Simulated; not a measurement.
Input:

Input:
```yaml
crystal:
  lattice:
    - [3.2299999765, 0.0, 0.0]
    - [-1.6149999883, 2.7972620339, 0.0]
    - [0.0, 0.0, 5.14539]
  atoms:
    - { symbol: Zr, position: [0.3333333333, 0.6666666667, 0.75] }
    - { symbol: Zr, position: [0.6666666667, 0.3333333333, 0.25] }
kpoints:
  mp_grid: { grid: [12, 12, 7] }
basis: { xc_grid: 2 }
hamiltonian:
  xc: pbe
  dispersion: d3bj
  pseudopotentials: { kind: paw }
scf:
  occupations: { method: gaussian, width: 0.1 }
relax:
  f_tol: 0.02
  max_steps: 150
  cell: {}
output: { eigenvalues: true }
```

Output (shortened):

```
Pseudopotential: Zr, paw, valence charge 12
Functional definition: PBE
Crystal: 2 atoms, lattice volume = 46.489 Å³
Basis set: ecut = 420 eV, 929 PW (Γ), exchange–correlation on 48×48×72 points (8 copies of the dense FFT grid, shifted against one another)
Bands: 16, of which v1, the nominal top of the filled ones, is band 12 counted from 1 (11 counted from 0)
Symmetry: 24 space group operations
Space group: P63/mmc (ITA 194), of the structure as read, at distance tolerance 3.6e-5 Å
k-points: 76 of 1008
SCF iter   1: F=—  HF=-8368.731586 eV  |F-HF|=—  |Δ(HF+E_count)|=         —  Δρ=3.07e-3  dr2=1.71e-3  ethr=1.77e-3  ⟨swp⟩=4.8  Hψ=5163  notcnv=0
preconditioner: auto → Kerker (q_TF=auto, 2.444 Å⁻¹)
SCF iter   2: F=—  HF=-8368.730874 eV  |F-HF|=—  |Δ(HF+E_count)|=   7.12e-4  Δρ=1.84e-3  dr2=6.61e-4  ethr=7.13e-6  ⟨swp⟩=2.9  Hψ=2662  notcnv=0
SCF iter   3: F=—  HF=-8368.731232 eV  |F-HF|=—  |Δ(HF+E_count)|=   3.58e-4  Δρ=2.79e-4  dr2=2.63e-5  ethr=2.75e-6  ⟨swp⟩=2.9  Hψ=2104  notcnv=0
SCF iter   4: F=—  HF=-8368.731222 eV  |F-HF|=—  |Δ(HF+E_count)|=   1.00e-5  Δρ=9.67e-5  dr2=3.59e-6  ethr=1.10e-7  ⟨swp⟩=2.8  Hψ=2001  notcnv=0
iter 5 did not close the SCF: its close was put off for the readings that it lacked (scf_convergence_deferred on its scf_iter line)
SCF iter   5: F=-8368.731222 eV  HF=-8368.731222 eV  |F-HF|=9.75e-9  |Δ(HF+E_count)|=   7.93e-8  Δρ=1.40e-5  dr2=5.77e-8  ethr=1.50e-8  ⟨swp⟩=3.0  Hψ=2146  notcnv=0
SCF iter   6: F=-8368.731222 eV  HF=-8368.731222 eV  |F-HF|=5.42e-10  |Δ(HF+E_count)|=   1.76e-8  Δρ=2.74e-6  dr2=2.52e-9  ethr=2.40e-10  ⟨swp⟩=2.1  Hψ=3838  notcnv=0
SCF 1 converged in 6 iterations: F = -8368.731222 eV  dr2 = 2.52e-9
relax step   1: F+E_penalty+E_count = -8368.73122206 eV  Δ(F+E_penalty+E_count) = +0.000e0 eV  max|allowed force component| = 4.626e-17 eV/Å  Δτ_max = 0.0000 Å  P = -3.167 GPa  Ω = 46.489 Å³  (6 SCF iters, dr2 threshold 1.00e-7 eV, accepted)
Crystal: 2 atoms, lattice volume = 43.223 Å³
Basis set: ecut = 420 eV, 845 PW (Γ), exchange–correlation on 48×48×72 points (8 copies of the dense FFT grid, shifted against one another)
iter 1 solved again at ethr=2.07e-6 eV; its pass at ethr=3.10e-3 eV (dr2=4.96e-4 eV) is discarded
SCF iter   1: F=—  HF=-8368.727399 eV  |F-HF|=—  |Δ(HF+E_count)|=         —  Δρ=1.40e-3  dr2=3.80e-4  ethr=2.07e-6  ⟨swp⟩=2.1  Hψ=8978  notcnv=0
preconditioner: auto → none
SCF iter   2: F=—  HF=-8368.727443 eV  |F-HF|=—  |Δ(HF+E_count)|=   4.40e-5  Δρ=5.76e-4  dr2=5.12e-5  ethr=1.58e-6  ⟨swp⟩=2.8  Hψ=2138  notcnv=0
SCF iter   3: F=—  HF=-8368.727487 eV  |F-HF|=—  |Δ(HF+E_count)|=   4.47e-5  Δρ=1.12e-4  dr2=1.83e-6  ethr=2.13e-7  ⟨swp⟩=2.8  Hψ=2061  notcnv=0
iter 4 did not close the SCF: its close was put off for the readings that it lacked (scf_convergence_deferred on its scf_iter line)
SCF iter   4: F=-8368.727490 eV  HF=-8368.727490 eV  |F-HF|=4.18e-9  |Δ(HF+E_count)|=   2.79e-6  Δρ=8.84e-6  dr2=1.03e-8  ethr=7.61e-9  ⟨swp⟩=2.2  Hψ=2116  notcnv=0
iter 5 did not close the SCF: its close was put off for the readings that it lacked (scf_convergence_deferred on its scf_iter line)
SCF iter   5: F=-8368.727490 eV  HF=-8368.727490 eV  |F-HF|=3.64e-12  |Δ(HF+E_count)|=   4.95e-9  Δρ=9.19e-7  dr2=1.66e-10  ethr=4.28e-11  ⟨swp⟩=2.6  Hψ=2152  notcnv=0
SCF iter   6: F=-8368.727490 eV  HF=-8368.727490 eV  |F-HF|=1.82e-12  |Δ(HF+E_count)|=  3.46e-11  Δρ=1.51e-7  dr2=4.92e-12  ethr=1.00e-12  ⟨swp⟩=1.0  Hψ=3484  notcnv=0
SCF 2 converged in 6 iterations: F = -8368.727490 eV  dr2 = 4.92e-12
relax step   2: F+E_penalty+E_count = -8368.72749002 eV  Δ(F+E_penalty+E_count) = +3.732e-3 eV  max|allowed force component| = 4.626e-17 eV/Å  Δτ_max = 0.0000 Å  P = +4.007 GPa  Ω = 43.223 Å³  energy of the carried Pulay correction = +3.820e-4 eV  (6 SCF …
Crystal: 2 atoms, lattice volume = 44.972 Å³
Basis set: ecut = 420 eV, 857 PW (Γ), exchange–correlation on 48×48×72 points (8 copies of the dense FFT grid, shifted against one another)
iter 1 solved again at ethr=4.71e-7 eV; its pass at ethr=3.10e-3 eV (dr2=1.13e-4 eV) is discarded
SCF iter   1: F=—  HF=-8368.747823 eV  |F-HF|=—  |Δ(HF+E_count)|=         —  Δρ=7.67e-4  dr2=1.25e-4  ethr=4.71e-7  ⟨swp⟩=2.6  Hψ=8824  notcnv=0
preconditioner: auto → none
SCF iter   2: F=—  HF=-8368.747834 eV  |F-HF|=—  |Δ(HF+E_count)|=   1.18e-5  Δρ=3.03e-4  dr2=1.50e-5  ethr=4.71e-7  ⟨swp⟩=2.9  Hψ=2135  notcnv=0
SCF iter   3: F=—  HF=-8368.747845 eV  |F-HF|=—  |Δ(HF+E_count)|=   1.06e-5  Δρ=6.68e-5  dr2=7.09e-7  ethr=6.27e-8  ⟨swp⟩=2.8  Hψ=2148  notcnv=0
SCF iter   4: F=—  HF=-8368.747846 eV  |F-HF|=—  |Δ(HF+E_count)|=   7.75e-7  Δρ=4.58e-6  dr2=2.86e-9  ethr=2.95e-9  ⟨swp⟩=2.1  Hψ=2094  notcnv=0
SCF iter   5: F=—  HF=-8368.747846 eV  |F-HF|=—  |Δ(HF+E_count)|=   1.48e-9  Δρ=4.98e-7  dr2=3.62e-11  ethr=1.19e-11  ⟨swp⟩=2.8  Hψ=2151  notcnv=0
SCF iter   6: F=-8368.747846 eV  HF=-8368.747846 eV  |F-HF|=0.00e0  |Δ(HF+E_count)|=  2.18e-11  Δρ=6.25e-8  dr2=9.62e-13  ethr=1.00e-12  ⟨swp⟩=5.0  Hψ=4877  notcnv=0
SCF 3 converged in 6 iterations: F = -8368.747846 eV  dr2 = 9.62e-13
relax step   3: F+E_penalty+E_count = -8368.74784579 eV  Δ(F+E_penalty+E_count) = -1.662e-2 eV  max|allowed force component| = 1.064e-16 eV/Å  Δτ_max = 0.0000 Å  P = -0.120 GPa  Ω = 44.972 Å³  energy of the carried Pulay correction = +1.735e-4 eV  (6 SCF iters, accepted)
Crystal: 2 atoms, lattice volume = 44.901 Å³
iter 1 solved again at ethr=5.36e-9 eV; its pass at ethr=3.10e-3 eV (dr2=1.29e-6 eV) is discarded
SCF iter   1: F=—  HF=-8368.747957 eV  |F-HF|=—  |Δ(HF+E_count)|=         —  Δρ=8.72e-5  dr2=1.73e-6  ethr=5.36e-9  ⟨swp⟩=3.0  Hψ=8212  notcnv=0
preconditioner: auto → Kerker (q_TF=auto, 2.458 Å⁻¹)
SCF iter   2: F=—  HF=-8368.747951 eV  |F-HF|=—  |Δ(HF+E_count)|=   6.18e-6  Δρ=5.06e-5  dr2=6.62e-7  ethr=5.36e-9  ⟨swp⟩=1.0  Hψ=1216  notcnv=0
SCF iter   3: F=-8368.747951 eV  HF=-8368.747951 eV  |F-HF|=3.86e-10  |Δ(HF+E_count)|=   6.62e-8  Δρ=4.68e-6  dr2=7.99e-9  ethr=4.82e-10  ⟨swp⟩=3.0  Hψ=4439  notcnv=0
SCF 4 converged in 3 iterations: F = -8368.747951 eV  dr2 = 7.99e-9
relax step   4: F+E_penalty+E_count = -8368.74795112 eV  Δ(F+E_penalty+E_count) = -1.053e-4 eV  max|allowed force component| = 6.592e-17 eV/Å  Δτ_max = 0.0000 Å  P = +0.024 GPa  Ω = 44.901 Å³  energy of the carried Pulay correction = +1.814e-4 eV  (3 SCF …
Crystal: 2 atoms, lattice volume = 44.907 Å³
Basis set: ecut = 420 eV, 881 PW (Γ), exchange–correlation on 48×48×72 points (8 copies of the dense FFT grid, shifted against one another)
iter 1 solved again at ethr=2.83e-9 eV; its pass at ethr=3.10e-3 eV (dr2=6.80e-7 eV) is discarded
SCF iter   1: F=—  HF=-8368.747975 eV  |F-HF|=—  |Δ(HF+E_count)|=         —  Δρ=5.86e-5  dr2=9.68e-7  ethr=2.83e-9  ⟨swp⟩=3.0  Hψ=8161  notcnv=0
preconditioner: auto → Kerker (q_TF=auto, 2.458 Å⁻¹)
SCF iter   2: F=—  HF=-8368.747969 eV  |F-HF|=—  |Δ(HF+E_count)|=   5.91e-6  Δρ=3.48e-5  dr2=3.85e-7  ethr=2.83e-9  ⟨swp⟩=1.0  Hψ=1216  notcnv=0
SCF iter   3: F=-8368.747969 eV  HF=-8368.747969 eV  |F-HF|=1.96e-10  |Δ(HF+E_count)|=   6.80e-8  Δρ=3.61e-6  dr2=3.62e-9  ethr=1.29e-10  ⟨swp⟩=3.0  Hψ=4603  notcnv=0
SCF 5 converged in 3 iterations: F = -8368.747969 eV  dr2 = 3.62e-9
relax step   5: F+E_penalty+E_count = -8368.74796899 eV  Δ(F+E_penalty+E_count) = -1.787e-5 eV  max|allowed force component| = 4.163e-17 eV/Å  Δτ_max = 0.0000 Å  P = +0.004 GPa  Ω = 44.907 Å³  energy of the carried Pulay correction = +1.804e-4 eV  (3 SCF …
Crystal: 2 atoms, lattice volume = 44.907 Å³
iter 1 solved again at ethr=5.87e-8 eV; its pass at ethr=3.10e-3 eV (dr2=1.41e-5 eV) is discarded
SCF iter   1: F=—  HF=-8368.747804 eV  |F-HF|=—  |Δ(HF+E_count)|=         —  Δρ=3.54e-5  dr2=6.55e-8  ethr=5.87e-8  ⟨swp⟩=3.5  Hψ=9075  notcnv=0
preconditioner: auto → Kerker (q_TF=auto, 2.458 Å⁻¹)
SCF iter   2: F=—  HF=-8368.747798 eV  |F-HF|=—  |Δ(HF+E_count)|=   6.06e-6  Δρ=1.87e-5  dr2=1.85e-8  ethr=2.73e-10  ⟨swp⟩=2.1  Hψ=1758  notcnv=0
SCF iter   3: F=—  HF=-8368.747798 eV  |F-HF|=—  |Δ(HF+E_count)|=   3.77e-8  Δρ=8.01e-7  dr2=2.03e-10  ethr=7.69e-11  ⟨swp⟩=2.2  Hψ=2032  notcnv=0
SCF iter   4: F=-8368.747798 eV  HF=-8368.747798 eV  |F-HF|=1.82e-12  |Δ(HF+E_count)|=  2.18e-11  Δρ=1.85e-7  dr2=1.65e-11  ethr=1.00e-12  ⟨swp⟩=5.4  Hψ=5230  notcnv=0
SCF 6 converged in 4 iterations: F = -8368.747798 eV  dr2 = 1.65e-11
relax step   6: F+E_penalty+E_count = -8368.74779803 eV  Δ(F+E_penalty+E_count) = +1.710e-4 eV  max|allowed force component| = 6.476e-17 eV/Å  Δτ_max = 0.0000 Å  P = +0.001 GPa  Ω = 44.907 Å³  stress off target by 6.29e-3 GPa  SCF on the basis re-selected at …
basis re-selected at this cell: Δ(F+E_penalty+E_count) = +1.710e-4 eV, ΔP = -0.003 GPa vs the last step
the relaxation is at rest under the 24 symmetry operations that the run kept from its start: a minimum is not shown …
SCF converged after 4 iterations
Stability not checked: this state was not tested for a lower state beside it, because too few of the mixer's solves of this state at the end of the SCF gave a …
Free energy (F): -8368.747798 eV
Harris-Foulkes:  -8368.747798 eV  (|F-HF|=1.82e-12)
Internal energy: -8368.736552 eV  (E = F + TS)
E sigma→0 (E₀):  -8368.742175 eV
Entropy (-TS):   -0.011246 eV (-5.623 meV/atom)
Fermi energy:    14.608196 eV
--- Per-component energies (eV) ---
  E_band       = -178.439488
  E_kinetic    = 667.430900
  E_local      = -1219.660585  (includes V_loc(G=0)·N_el)
  E_nonlocal   = 161.347053
  E_hartree    = 378.086180
  E_xc         = -323.706741
  E_vxc        = -382.392563  (∫ρ·V_xc dr)
  E_paw        = -5908.415872  (= ΣΔE_a)
  E_vpaw       = -161.336696  (= ΣTr[D̂ρ^β])
  E_aug_tail   = 0.000050  (compensation charges beyond the density's cutoff)
  E_ewald      = -2122.719877
  E_disp       = -1.097660  (pairwise vdW)
  E_smearing   = -0.011246  (= −TS)
  E_closure    =  0.000000  (closes the sum)
  Σ components = -8368.747798   (vs F -8368.747798, Δ=0.00e0)
  [band-id]    e_kinetic+e_local+e_nonlocal+2·e_hartree+e_vxc+e_vpaw+e_augmentation_tail = -178.439480   (vs E_band -178.439488, Δ=8.16e-6)
--- Forces (eV/Å), atoms counted from 1 ---
  atom   1  Zr     0.00000000     0.00000000     0.00000000
  atom   2  Zr     0.00000000     0.00000000     0.00000000
  max |Σ_I F_I| component: 2.31e-18 eV/Å
--- Stress (GPa, compression-positive) ---
       -0.001779       0.000000       0.000000
        0.000000      -0.001779       0.000000
        0.000000       0.000000       0.006292
  P = ⅓ Tr σ = 0.0009 GPa (0.009 kbar)
--- Band table (eV; the first three rows and the last of 76) ---
  k-point 0: bands = ["-34.1486", "-33.9753", "-12.7345", "-11.7619", "-11.7619", "-11.6262", "-11.6123", "-11.6123", "8.8939", "11.4715", "15.4861", "15.4861", "15.5396", "15.8354", "16.1905", "16.1905"]
  k-point 1: bands = ["-34.1401", "-33.9841", "-12.6833", "-11.7545", "-11.7545", "-11.6852", "-11.6197", "-11.6197", "9.0689", "11.4645", "15.4061", "15.4061", "15.4066", "15.5166", "16.0651", "16.0651"]
  k-point 2: bands = ["-34.1165", "-34.0085", "-12.5379", "-11.8481", "-11.7340", "-11.7340", "-11.6407", "-11.6407", "9.5605", "11.3557", "14.9058", "15.0712", "15.3113", "15.3113", "15.7852", "15.7852"]
  k-point 75: bands = ["-33.9470", "-33.9470", "-12.4745", "-12.4745", "-12.2763", "-12.1989", "-11.8128", "-11.8128", "13.1101", "13.1101", "13.1432", "13.3961", "14.6159", "14.6159", "16.4953", "16.9569"]
--- Relaxed structure (5 steps of the walk, 4 accepted, 1 SCFs on fresh bases) ---
  F+E_penalty+E_count = -8368.74779803 eV   max|allowed force component| = 6.476e-17 eV/Å   (the final SCF, on the basis selected at the relaxed cell)
  cell:  # Å, volume = 44.9070 Å³
    - [3.1823379361559794, 2.8441570802701727e-11, 0.0]
    - [-1.5911689681026207, 2.755985496123798, 0.0]
    - [0.0, 0.0, 5.120242318679732]
  atoms:
    - { symbol: Zr, position: [0.3333333333333333, 0.6666666666666667, 0.7500000000000001] }
    - { symbol: Zr, position: [0.6666666666666667, 0.33333333333333337, 0.25] }
```

Cost: very roughly 17 core-seconds on shared cores.

Space group P6_3/mmc (hcp (Mg type)). The PBE+D3(BJ) relaxation kept the symmetry of its start. No spin polarisation was allowed. The pairwise dispersion correction was not fitted to metals. Scalar-relativistic: spin–orbit coupling is off unless named, which matters more the heavier the elements.

Potentials: the later of the program's two PAW sets.

The program is a plane-wave DFT code.
